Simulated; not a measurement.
A starting guess for AlPt$_{3}$C:

```yaml
crystal:
  lattice:
    - [4.10460, 0.00000, 0.00000]
    - [0.00000, 4.10460, 0.00000]
    - [0.00000, 0.00000, 4.10460]
  atoms:
    - { symbol: Al, position: [0.00000, 0.00000, 0.00000] }
    - { symbol: Pt, position: [0.00000, 0.50000, 0.50000] }
    - { symbol: Pt, position: [0.50000, 0.00000, 0.50000] }
    - { symbol: Pt, position: [0.50000, 0.50000, 0.00000] }
    - { symbol: C, position: [0.50000, 0.50000, 0.50000] }
```

What pressure does PBE in a plane-wave PAW code find here?

12.3 GPa.

Cell and atoms are relaxed under the start's symmetry. What changes?

The volume grows by 5.4 % and the energy changes by -27 meV/atom; space group Pm-3m. Structure at the end of this first relaxation, on a coarse k-mesh:
```yaml
crystal:
  lattice:
    - [4.17673, 0.00000, 0.00000]
    - [0.00000, 4.17673, 0.00000]
    - [0.00000, 0.00000, 4.17673]
  atoms:
    - { symbol: Al, position: [0.00000, 0.00000, 0.00000] }
    - { symbol: Pt, position: [0.00000, 0.50000, 0.50000] }
    - { symbol: Pt, position: [0.50000, 0.00000, 0.50000] }
    - { symbol: Pt, position: [0.50000, 0.50000, 0.00000] }
    - { symbol: C, position: [0.50000, 0.50000, 0.50000] }
```

The start of the workflow was typed in or built on a structure type; neither database checked (COD, Materials Project) lists it. Its standing as an ambient phase is unchecked. Symmetry was held in the PBE relaxation; whether a distortion lowers the energy is not shown. No spin polarisation was allowed. Spin–orbit coupling is left out wherever it is not named.

Potentials: the later of the program's two PAW sets.
